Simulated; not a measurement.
An input (plane waves, PAW) for rocksalt-structured AcP that has something wrong with it:

```yaml
crystal:
  lattice:
    - [0.0, 3.1432972079, 3.1432972079]
    - [3.1432972079, 0.0, 3.1432972079]
    - [3.1432972079, 3.1432972079, 0.0]
  atoms:
    - { symbol: Ac, position: [0.5, 0.5, 0.5] }
    - { symbol: P, position: [0.0, 0.0, 0.0] }
basis:
  ecutwfc: 600
  ecutrho_ratio: 5
kpoints:
  mp_grid: { grid: [10, 10, 10] }
hamiltonian:
  xc: pbe
scf:
  occupations: { method: gaussian, width: 0.05 }
  max_iter: 1
output:
  forces: true
  stress: true
magnetization:
  noncollinear: true
  spin_orbit: true
```

Launched as:
```sh
dft run input.yaml --threads 4 --pin off --max-ram 6144MiB --backend cpu --events-out ev --progress --plain --runs-dir out
```

Q: What is wrong with it?

A: Too few SCF iterations. Against the sound input: scf.max_iter: 1.

What the program printed:

SCF trace (energy estimate counted from the last row):
```
iteration  ΔE (eV)  density residual (eV)  M (μB)
        1    0.000                5.59e-1  0.00e0
```

```
Error: did not converge after 1 iterations: dr2 = 5.59e-1 (threshold 1.00e-7), under the density mixer `msr1`, which `scf.mixing.algorithm: auto` chose by the deck's other keys (type `scf.mixing.algorithm: msr1` to keep it); raise `scf.max_iter`, which need not help a stalled SCF, or adjust the mixing (`scf.mixing`) or, under a smearing, its width (`scf.occupations.width`, in either direction: another width is another result); this SCF holds its density and magnetisation to the symmetry operations that it keeps, and cannot end on a state that breaks one of them: if the state sought breaks one, re-run with `crystal.symmetry.detect: false`, without `crystal.symmetry.time_reversal: true`, on a non-collinear deck whose state breaks time reversal, with `crystal.symmetry.time_reversal: false` beside it (there exact exchange or a DFT+U term alone can polarise the run; a magnetic state wants starting …
```

The run ended without convergence. Cost: 2.8 s on 4 threads of Arm Neoverse V2, on a shared host, peak memory 1 GiB. The run before the change (PBE with spin–orbit coupling, 600 eV, 10×10×10 mesh) gave:

```tsv
run	P (GPa)	gap on the mesh (eV)	cell moment (μB)	largest force component (eV/Å)
sound	0.0	0.03	0.00 (no moment typed)	0.000
```

The start was a prototype's sites filled with these elements, not a measured cell.
